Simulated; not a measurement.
Q: Each is relaxed and computed with r²SCAN (plane waves, PAW). Which is the only metal?
A. SiGe, Pmma (Si on 2e, Ge on 2f)
B. GeRh, CsCl type
C. RhI3, C2/m (Rh on 4g, I on 8j, I on 4i)
D. MgO, CsCl type

A: B, GeRh, CsCl type. GeRh: metal; SiGe: gap 0.58 eV (indirect); RhI3: gap 1.23 eV (indirect); MgO: gap 3.49 eV (indirect). Constructed cells (a structure type filled with these elements, in neither database checked): GeRh, CsCl type. Typed or built starts, not in the databases checked: SiGe, Pmma (Si on 2e, Ge on 2f). Not the usual ambient phase: MgO, CsCl type. Standing as an ambient phase not checked: RhI3, C2/m (Rh on 4g, I on 8j, I on 4i). Weakly bound layers, chains or molecules computed without a dispersion correction, so cells and soft constants are ill determined: RhI3, C2/m (Rh on 4g, I on 8j, I on 4i). Unstable at this level: GeRh, CsCl type; MgO, CsCl type. All cells were relaxed under the symmetry of their starts (and spin orders); stability against distortions was not tested throughout. Rows with no word on spin ran without spin polarisation. Scalar-relativistic: spin–orbit coupling is off unless named, which matters more the heavier the elements.

Potentials: the later of the program's two PAW sets.
